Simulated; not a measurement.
Values for one crystal, relaxed and computed with LDA (plane waves, PAW); other levels are named.

* **Volume per atom**: 13.06 Å³
* **Electronic character**: metallic (no gap)
* **Bulk modulus (Birch–Murnaghan fit)**: 225 GPa
* **Zone-centre stability**: no imaginary mode at Γ
* **Pressure derivative B′**: 4.4
* **Formation energy from the elements (no fitted shifts)**: -0.59 eV/atom
* **Highest zone-centre frequency**: 439 cm⁻¹

Which compound is it?
A) Si2Mo, MoSi2 or CaC2 type
B) CdSiN2, R-3m (Cd on 3b, Si on 3a, N on 6c)
C) MoN, NiAs type
D) MoN, P-6m2 (Mo on 1a, N on 1f)

A, Si2Mo, MoSi2 or CaC2 type

Space group I4/mmm (MoSi2 or CaC2 type). Symmetry was held in the LDA relaxation. The run is not spin-polarised. As this level gives no gap, phonon frequencies hold no LO–TO term and depend on the k-mesh and smearing (Fermi–Dirac, 0.1 eV here). The references are the lowest solids computed at this level, not always the standard phases. Scalar-relativistic: spin–orbit coupling is off unless named, which matters more the heavier the elements.

Potentials: the earlier of the program's two PAW sets. The files were generated under PBE; for other functionals the program regenerates the frozen cores, and for LDA and PBEsol the local potential too.
